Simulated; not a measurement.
**La2S3O12, one structure, two calculations**

Cell: a Materials Project structure (computed, not necessarily an observed phase).

Space group R-3c:H (No. 167); a = 9.6842, c = 24.6058 Å, γ = 120.00°.

| site | Wyckoff | site symmetry | x | y | z |
| --- | --- | --- | --- | --- | --- |
| La | 12c | 3. | 0.0000 | 0.0000 | 0.8551 |
| S | 18e | .2 | 0.6255 | 0.6667 | 0.4167 |
| O11 | 36f | 1 | 0.5490 | 0.6905 | 0.4654 |
| O23 | 36f | 1 | 0.3569 | 0.4757 | 0.5757 |

One atom of each set is listed; the run and its k-mesh use a cell of 34 atoms with edges of 9.93, 9.93, 9.93 Å.

First run. Level of theory: DFT, PBE, plane waves and PAW, scalar-relativistic, 420 eV cutoff, Γ-centred 3×3×3 k-points, Fermi–Dirac smearing 0.02 eV.

```csv
site,V_zz (10²¹ V/m²),η
La,3.62,0.00
S,0.42,0.05
O11,13.78,0.01
O23,13.67,0.02
```

Second run. The same atoms and settings, except that the functional is r2SCAN and the cutoff is 500 eV.

(1) Given the first result, estimate the second.

Answers

(1) 

| site | V_zz | η | change of V_zz |
| --- | --- | --- | --- |
| La | 3.66 | 0.00 | +0.04 |
| S | 0.40 | 0.05 | -0.02 |
| O11 | 14.17 | 0.00 | +0.39 |
| O23 | 14.09 | 0.02 | +0.42 |

The largest change of V_zz is on O23, from 13.67 to 14.09. In per cent, |V_zz| changes by +1 on La, +3 on O (all sites that start above 0.5).

Without spin–orbit coupling (the program notes it for La) the gradients can shift by some per cent, and by up to a factor of two, as the program warns.
For the second run: The largest force is 0.6 eV/Å, so the atoms aren't at the calculated equilibrium and relaxing them would move these values.

Of two timed runs behind this (inputs of 34 atoms), the shorter took 92 s of wall time and the longer 3.2 min, on one thread of Arm Neoverse V1. Launch command: `dft run input.yaml --threads 1 --pin off --max-ram 2560MiB --backend cpu --events-out ev --progress --plain --runs-dir out`. The hosts were shared, so the times are rough. The program was a development build.
